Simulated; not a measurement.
# CsCmTe₂ in the NaFeO2-type structure

The computed numbers are results of PBE+U (U_eff = 4 eV on Cm 5f), scalar-relativistic (collinear spin) in a plane-wave PAW code at 420 eV, Γ-centred 6×6×6 mesh, 0.05 eV Gaussian smearing; PAW files: the program's generated set soft_2.

```xyz
4
Lattice="2.3253 1.3425 8.9357 -2.3253 1.3425 8.9357 0.0000 -2.6851 8.9357" Properties=species:S:1:pos:R:3 pbc="T T T"
Cs    0.0000    0.0000   13.4036
Cm    0.0000    0.0000    0.0000
Te    0.0000    0.0000    7.2132
Te    0.0000    0.0000   19.5939
```

The structure was built from a prototype; whether the compound forms in it isn't claimed.

The geometry is fixed. Moments are started on Cm in several ways. q is the propagation vector of an order in a doubled cell, in units of this cell's reciprocal vectors; doubled cells take an equivalent mesh or are counted from a ferromagnetic run in the same cell, unless said otherwise. Energies count from the first row, the state in which the cell was relaxed.

The starts:
- ferromagnetic
- no spin polarisation
- antiparallel, q = (0, 0, 1/2)
- antiparallel, q = (0, 1/2, 1/2)
- antiparallel, q = (1/2, 1/2, 1/2)

(1) Which start ends lowest?

Answer:

(1) None is resolved: all magnetic starts end within 0.2 meV/atom of each other.

```json
{"start": "ferromagnetic", "largest typed moment (μB)": "7.61*", "ΔE (meV/atom)": "0.0", "gap on the mesh (eV)": "1.03", "P (GPa)": "0.0", "final spin moments (μB)": "Cm 6.92; Te -0.05"}
{"start": "no spin polarisation", "largest typed moment (μB)": "0.00", "ΔE (meV/atom)": "1659.6", "gap on the mesh (eV)": "metal", "P (GPa)": "-0.1", "final spin moments (μB)": "none"}
{"start": "antiparallel, q = (0, 0, 1/2)", "largest typed moment (μB)": "7.00*", "ΔE (meV/atom)": "-0.2", "gap on the mesh (eV)": "1.39", "P (GPa)": "0.0", "final spin moments (μB)": "Cm 6.92, -6.92"}
{"start": "antiparallel, q = (0, 1/2, 1/2)", "largest typed moment (μB)": "7.00*", "ΔE (meV/atom)": "-0.2", "gap on the mesh (eV)": "1.38", "P (GPa)": "0.0", "final spin moments (μB)": "Cm 6.92, -6.92"}
{"start": "antiparallel, q = (1/2, 1/2, 1/2)", "largest typed moment (μB)": "7.00*", "ΔE (meV/atom)": "0.0", "gap on the mesh (eV)": "1.17", "P (GPa)": "0.0", "final spin moments (μB)": "Cm 6.92, -6.92"}
```

A star marks runs that didn't start from the typed moments alone: they went on from the state of an earlier run.

The row without spin polarisation prices the pairing of the open shell's electrons, in one of several fillings that the shell can take under U, not a magnetic ordering energy.

Only orders that fit these small cells were tried, so the real crystal's order may be another.

Hund's first rule gives Cm³⁺ with 7 f electrons 7 unpaired spins, a spin moment of 7 μB; the run has 6.92 μB on Cm (atomic spheres) and 7.08 f electrons on orthogonalised orbitals. The moment is close to the ion's, so in this run the shell is localised and nearly fully polarised.

Spin–orbit coupling is left out. Site moments are of spin, integrated over atomic spheres.

The open shells may stand above their lowest state.

Run times: 7 of the runs behind this (inputs of 4 to 8 atoms) needed 32 s to 2.6 min of wall time each (median 2 min), on 2 threads (processor not recorded). Of these: PBE+U single point (5 runs, 4 to 8 atoms), 32 s to 2.2 min each; PBE+U fixed-volume relaxation (4 atoms), 2.1 min. Launch command: `dft run input.yaml --threads 2 --pin off --max-ram 2662MiB --backend cpu --events-out ev --progress --plain --runs-dir out`. Each time covers all that its run computed. The program was a development build.
